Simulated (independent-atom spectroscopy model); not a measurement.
X-ray reflectivity of Al / Ni / Cu / GaN

Calculated: specular X-ray reflectivity by Parratt recursion with Névot-Croce roughness and Henke factors; no beam divergence or background; θ is the grazing angle of incidence, not 2θ. Photon energy 6930.3 eV; layers from the top.

| layer | density (g/cm³) | thickness (nm) | roughness of its top (nm) |
| --- | --- | --- | --- |
| Al | 2.41 | 10.9 | 0.52 |
| Ni | 8.24 | 41.7 | 0.34 |
| Cu | 8.13 | 21.7 | 0.7 |
| GaN | 6.15 | substrate | 0.15 |

(θ (°), log₁₀ R): (0.070, -0.01), (0.090, -0.01), (0.110, -0.01), (0.130, -0.01), (0.150, -0.01), (0.170, -0.02), (0.190, -0.02), (0.210, -0.02), (0.230, -0.02), (0.250, -0.03), (0.270, -0.04), (0.290, -0.04), (0.310, -0.05), (0.330, -0.06), (0.350, -0.08), (0.370, -0.09), (0.390, -0.11), (0.410, -0.11), (0.430, -0.12), (0.450, -0.16), (0.470, -0.43), (0.490, -0.66), (0.510, -0.90), (0.530, -0.93), (0.550, -1.12), (0.570, -1.23), (0.590, -1.32), (0.610, -1.64), (0.630, -1.46), (0.650, -1.82), (0.670, -2.17), (0.690, -1.91), (0.710, -2.25), (0.730, -2.72), (0.750, -2.37), (0.770, -2.46), (0.790, -2.98), (0.810, -2.49), (0.830, -2.26), (0.850, -2.54)

The reflectivity stays below one half from 0.47° on. Away from its ends the grid shows 4 minima deeper than 0.02 in log₁₀ R, and log₁₀ R is -2.5 at 0.85°. Above the critical angle this step would barely resolve the fastest fringes.
